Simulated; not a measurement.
# From formation energies to a reaction energy: TaSi5

Method: DFT PBE, scalar-relativistic, plane waves, PAW. All cells share a 420 eV cutoff and Γ-centred k meshes spaced at most about 0.3 Å⁻¹ (about 0.25 or finer for metals, 2π included). No spin polarisation.

The zero of energy is the elements' standard structures at the same level; no fitted shifts are applied.

Temperature and zero-point effects are left out. Spin–orbit coupling, which can matter for Ta, is left out.

A trial structure of TaSi5 (reached from: Mg5Cd type (P-6m2); relaxed: space group P-6m2 (No. 187), a = 2.914 Å, c = 12.532 Å) has a formation energy of 0.343 eV/atom. At its composition the lowest mixture among the elements and 4 reference phases computed alike (others may be missing) consists of these:

| phase | source | ΔE_f (eV/atom) |
| --- | --- | --- |
| Si (solid) | element | -0.001 |
| TaSi2 (P6_422) | COD | -0.479 |

The lowest database cell of Si (-0.001) lies slightly below the reference, hence the non-zero entry.

Task: Write the balanced decomposition and find its energy per atom, per formula unit and per mole of formula units.

Result: Balancing Ta and Si gives TaSi5 → 3 Si + TaSi2. The left side holds 6 atoms, and the products take 3/6 (Si) and 3/6 (TaSi2) of them. The mixture therefore lies at 3/6 × (-0.001) + 3/6 × (-0.479) = -0.240 eV/atom. The reaction energy is -0.240 − (0.343) = -0.583 eV/atom. Times 6 atoms that is -3.498 eV per TaSi5, and times 96.485 it is -338 kJ per mole of TaSi5. Decomposition is downhill, so the trial structure is unstable against this mixture.
